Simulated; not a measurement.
**Question.** Monolayer Mo2CO2 (M2XT2 MXene (fcc sites)-type, P-3m1 in the vacuum cell, 5 atoms) is relaxed with plane-wave PAW PBE. What in-plane lattice and thickness result?

**Answer.** a = 3.094 Å; 4.47 Å between the outermost nuclei.

Electronic character: metallic. Work function: 6.33 eV. Gap with spin–orbit coupling: none. Highest zone-centre frequency: 731 cm⁻¹. Dynamical stability at Γ: no clearly imaginary mode.

The layer was typed in or built on a layer type; whether it exists free-standing was not checked. Symmetry was held in the PBE relaxation. No spin polarisation was allowed. No Hubbard U is applied. As this level gives no gap, phonon frequencies hold no LO–TO term and depend on the k-mesh and smearing (Fermi–Dirac, 0.1 eV here). Spin–orbit coupling is left out wherever it is not named.

Potentials: the later of the program's two PAW sets.
